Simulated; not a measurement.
## Mg3S2O and its competing phases

The calculation used DFT PBE, scalar-relativistic, plane waves, PAW. All cells share a 420 eV cutoff and Γ-centred k meshes spaced at most about 0.3 Å⁻¹ (2π included). No spin polarisation.

Formation energies are uncorrected and refer to the elements' standard structures at the same level (O₂ as a molecule).

These are static total energies at zero pressure. The reference form of S is held partly by dispersion forces, which this level lacks.

The competitors are the elements and 13 reference phases of this chemical system (from databases or known types, among them Mg2SO, MgO, MgO2, MgS, MgS2, MgS2O7, MgS3, MgSO4), relaxed at the same level; other known phases may be missing.

The candidate was reached from: a relaxed cell, shaken at random and relaxed again.

```
CELL_PARAMETERS angstrom
14.05940 0.00000 0.00000
0.00000 2.62052 2.62319
0.00000 -2.62052 2.62319
ATOMIC_POSITIONS crystal
Mg 0.39607 0.83254 0.34471
Mg 0.89607 0.34471 0.83254
Mg 0.60393 0.34471 0.83254
Mg 0.10393 0.83254 0.34471
Mg 0.75000 0.84499 0.13665
Mg 0.25000 0.13665 0.84499
S 0.58742 0.84618 0.35670
S 0.08742 0.35670 0.84618
S 0.41258 0.35670 0.84618
S 0.91258 0.84618 0.35670
O 0.75000 0.34540 0.91262
O 0.25000 0.91262 0.34540
```

The lowest competing mixture at this composition:

```
phase      space group             source  share of atoms  ΔE_f (eV/atom)
  MgO  Fm-3m (No. 225)  Materials Project          0.3333          -2.685
  MgS  Fm-3m (No. 225)      textbook type          0.6667          -1.444
```

**Question.** What are the hull's energy here, the candidate's formation energy and its margin?

**Answer.** The hull lies at -1.858 eV/atom, the weighted sum of the last column. The candidate has -1.729 eV/atom, which is 129 meV/atom above it. The candidate matches no cell in the subsets of the Crystallography Open Database and the Materials Project at hand. It is metastable at best. Whether it is a true minimum wasn't tested by phonons.
